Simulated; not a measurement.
LaH: a first pass over candidate cells

Method: DFT PBE, scalar-relativistic, plane waves, PAW. No spin polarisation. Energies are free energies per atom, good to about 0.1 eV/atom between metallic cells, end volumes are rough, and groups of ends are read at 0.1 Å.

The candidates are structure types from databases with the species swapped and random cells on Wyckoff sites, with guessed sizes.

| # | made from | sites | V start (Å³/atom) |
| --- | --- | --- | --- |
| 1 | random sites (R-3m) | La 3b; H 3a | 20.4 |
| 2 | random sites (Immm) | La 2d; H 2b | 19.0 |
| 3 | MnNi cell (P4/mmm) | La 1a; H 1d | 20.9 |
| 4 | random sites (P4/mmm) | La 1b; H 1d | 22.0 |
| 5 | MnPd cell (P4/mmm) | La 1d; H 1a | 20.7 |
| 6 | random sites (Amm2) | La 2b; H 2b | 21.2 |
| 7 | random sites (Pm-3m) | La 1b; H 1a | 20.7 |
| 8 | TbBr cell (R-3m) | La 6c; H 6c | 20.5 |
| 9 | random sites (P-6m2) | La 1b; H 1f | 21.3 |
| 10 | random sites (P4/mmm) | La 1c; H 1a | 18.7 |
| 11 | NiSn cell (P6_3/mmc) | La 2c; H 2a | 18.5 |
| 12 | GaSe cell (R3m) | La 3a, 3a; H 3a, 3a | 22.2 |
| 13 | InSb cell (Pmmn) | La 2a; H 2b | 16.3 |
| 14 | LaAs cell (Fm-3m) | La 4a; H 4b | 21.0 |
| 15 | GeTe cell (Fm-3m) | La 4b; H 4a | 19.5 |
| 16 | random sites (P6/mmm) | La 1b; H 1a | 21.3 |
| 17 | AgPd cell (R-3m) | La 3a; H 3b | 17.6 |
| 18 | random sites (Immm) | La 2a; H 2c | 22.1 |
| 19 | TcRu cell (P-6m2) | La 1a; H 1d | 17.6 |
| 20 | random sites (I4/mmm) | La 2b; H 2a | 18.7 |
| 21 | GdBr cell (P-3m1) | La 2d; H 2d | 20.4 |
| 22 | random sites (I4/mmm) | La 2a; H 2b | 18.8 |
| 23 | random sites (P-4m2) | La 2g; H 2f | 23.0 |
| 24 | random sites (Immm) | La 2c; H 2d | 19.0 |
| 25 | SmTl cell (Pm-3m) | La 1a; H 1b | 18.7 |
| 26 | VIr cell (Cmmm) | La 4g; H 4j | 18.9 |
| 27 | random sites (P6mm) | La 1a; H 1a | 22.3 |
| 28 | random sites (P6/mmm) | La 1a; H 1b | 20.1 |
| 29 | random sites (P3_1) | La 3a; H 3a | 20.5 |
| 30 | random sites (P4/mmm) | La 1c; H 1b | 19.1 |
| 31 | MoP cell (P-6m2) | La 1b; H 1e | 15.7 |
| 32 | random sites (I4/mmm) | La 4e; H 2a, 2b | 20.2 |
| 33 | random sites (C2/m) | La 4i, 2c; H 2b, 4f | 21.5 |
| 34 | random sites (P6/mmm) | La 2c; H 2d | 23.5 |
| 35 | random sites (Fmmm) | La 4a; H 4b | 21.2 |
| 36 | InSb cell (F-43m) | La 4a; H 4d | 25.4 |
| 37 | random sites (Amm2) | La 2b; H 2b | 20.9 |
| 38 | GdNi cell (Cmcm) | La 4c; H 4c | 21.3 |
| 39 | random sites (P4mm) | La 1a; H 1a | 21.3 |
| 40 | random sites (Immm) | La 2c; H 2a | 21.3 |

Q: What does the screen give?

A: The lowest end has space group Fm-3m (No. 225) and 18.3 Å³/atom; candidates 2, 13, 14, 15, 17, 18, 20, 22, 24, 35 and 40 all fall into it. The lowest start before relaxing, candidate 22, is one of them. 4 other ends lie within 0.1 eV/atom of it, so the top isn't resolved yet.

```
 #  E start (eV/atom)  E end (eV/atom)  end group  V end (Å³/atom)  finished  same end as
22               0.02             0.00      Fm-3m             18.3       yes            -
20               0.23             0.00      Fm-3m             18.3       yes           22
24               0.88             0.00      Fm-3m             18.3       yes           22
18               0.32             0.00      Fm-3m             18.4       yes           22
 2               0.16             0.00      Fm-3m             18.3       yes           22
40               0.13             0.00      Fm-3m             18.2       yes           22
17               1.04             0.00      Fm-3m             18.1       yes           22
13               0.74             0.01      Fm-3m             18.3       yes           22
15               0.02             0.01      Fm-3m             18.4       yes           22
35               0.31             0.01      Fm-3m             18.3       yes           22
14               0.06             0.01      Fm-3m             18.1       yes           22
21               0.75             0.05      P-3m1             22.0       yes            -
11               0.19             0.09   P6_3/mmc             18.9       yes            -
36               0.16             0.10      F-43m             21.9       yes            -
38               0.39             0.10       Cmcm             20.6       yes            -
29               0.57             0.13     P3_121             20.7       yes            -
12               1.14             0.15        R3m             21.0       yes            -
19               0.96             0.19      P-6m2             17.8       yes            -
31               0.27             0.21      P-6m2             17.9       yes           19
33               0.95             0.26       C2/m             19.7       yes            -
 8               0.87             0.28       R-3m             20.7       yes            -
 6               1.10             0.31      P-6m2             23.7       yes            -
 9               0.35             0.31      P-6m2             23.9       yes            6
23               0.83             0.32   P4_2/mmc             20.8       yes            -
10               0.40             0.35     P4/mmm             21.0       yes            -
 4               0.44             0.36     P4/mmm             21.5       yes           10
37               0.63             0.36     P4/mmm             21.5       yes           10
 1               0.49             0.46       R-3m             18.5       yes            -
 5               0.69             0.51      Pm-3m             17.3       yes            -
30               0.63             0.51      Pm-3m             17.1       yes            5
26               0.69             0.51     P4/mmm             17.6       yes            5
 3               0.58             0.51      Pm-3m             17.3       yes            5
 7               0.57             0.51      Pm-3m             17.1       yes            5
25               0.52             0.51      Pm-3m             17.0       yes            5
16               0.83             0.66     P6/mmm             28.3       yes            -
27               1.16             0.67     P6/mmm             27.9       yes           16
28               1.45             0.68     P6/mmm             28.9       yes           16
32               2.24             0.77     P4/mmm             28.4       yes            -
39               1.12             0.77     P4/mmm             28.8       yes           32
34               1.31             1.02     P6/mmm             35.7       yes            -
```

Energies count from the lowest end; groups are read at 0.1 Å. Ends are matched loosely, so a merged end can be a slightly distorted copy, and ends listed apart can be strained forms of one structure.

With hydrogen, zero-point motion can shift such differences by 10 meV/atom or more. The runs shown took about 16 CPU minutes on Arm Neoverse V1, a shared host. Some types were kept out of the candidates beforehand, so the set may lack a known form.
